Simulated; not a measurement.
Al (fcc (Cu type)), relaxed and computed with several functionals (plane waves, PAW). Much of their spread follows the volume that each gives.

```json
[
 {"functional": "PBEsol", "V (Å³/atom)": "16.17", "B₀ by P(V) fit (GPa)": "82.5"},
 {"functional": "PBE", "V (Å³/atom)": "16.48", "B₀ by P(V) fit (GPa)": "77.8"},
 {"functional": "LDA", "V (Å³/atom)": "15.80", "B₀ by P(V) fit (GPa)": "83.0"},
 {"functional": "PBE+D3(BJ)", "V (Å³/atom)": "15.78", "B₀ by P(V) fit (GPa)": "85.5"},
 {"functional": "r²SCAN+D4", "V (Å³/atom)": "15.70", "B₀ by P(V) fit (GPa)": "?"}
]
```

Question: Fit a straight line to ln B₀ against ln V and predict the withheld value.

Answer: Least squares on the 4 shown rows: ln B₀ = -1.74 × ln V + (9.239), with a scatter of 1 %. For r²SCAN+D4 this gives 85.4. The run itself gave 95.2, outside the scatter: the line misses something about this case.

All cells were relaxed under the symmetry of their starts (and spin orders); stability against distortions was not tested throughout.

Potentials: the earlier of the program's two PAW sets. The files were generated under PBE; for other functionals the program regenerates the frozen cores, and for LDA and PBEsol the local potential too.

The program is a plane-wave DFT code.
